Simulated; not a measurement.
Te2Pt in space group P-3m1 (No. 164; Te on 2d, Pt on 1a), PBE+D3(BJ) in a plane-wave PAW code, all energies at zero smearing, with the estimated change up to a 700 eV cutoff added, with one set of potentials and settings (totals compare only within such a set). Cell of 3 atoms (2 Te, 1 Pt): -26487.630 eV.

| element | reference phase | E (eV/atom) |
|---|---|---|
| Te | P3_221, 3 atoms in the cell | -6980.4930 |
| Pt | Fm-3m, 1 atoms in the cell | -12525.4692 |

Formation energy per atom, worked out: (-26487.630 − 2×(-6980.4930) − 1×(-12525.4692))/3 = -0.392 eV/atom (-38 kJ per mol of atoms), at 0 K, without zero-point energy or fitted corrections.

The PBE+D3(BJ) relaxation kept the symmetry of its start. The run is not spin-polarised. The references are the lowest solids computed at this level, not always the standard phases. Scalar-relativistic: spin–orbit coupling is off unless named, which matters more the heavier the elements.

Potentials: the earlier of the program's two PAW sets.
